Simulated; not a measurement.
EuBPd3 (cubic perovskite, Pm-3m) at seven volumes, r²SCAN (plane waves, PAW), scaled uniformly. One row is withheld.

| V (Å³/atom) | P (GPa) |
|---|---|
| 14.852 | ? |
| 15.341 | 9.33 |
| 15.831 | 4.25 |
| 16.321 | 0.00 |
| 16.810 | -3.58 |
| 17.300 | -6.58 |
| 17.790 | -9.11 |

### Question
Fit the shown pressures and predict the withheld one.

### Answer
P = (3/2)B₀(x^(7/2) − x^(5/2))[1 + (3/4)(B′ − 4)(x − 1)] with x = (V₀/V)^(2/3). Least squares on the six rows gives V₀ = 16.320 Å³/atom, B₀ = 130 GPa, B′ = 4.80. At V = 14.852, x = 1.0649 and P = 15.37 GPa. The run itself gave 15.38 GPa.

The workflow started from an entry of the Crystallography Open Database (COD). Its standing as an ambient phase is unchecked. The cell was relaxed with r²SCAN under the symmetry of its start; whether a distortion lowers the energy is not shown. Spin order of the final state: ferromagnetic, the only order run, not a proven ground state. Caveat: open 4f shells can settle in a state that is not the lowest. Other orbital occupations within this spin state were not tried. No Hubbard U is applied. Spin–orbit coupling is left out wherever it is not named.

Potentials: the later of the program's two PAW sets.
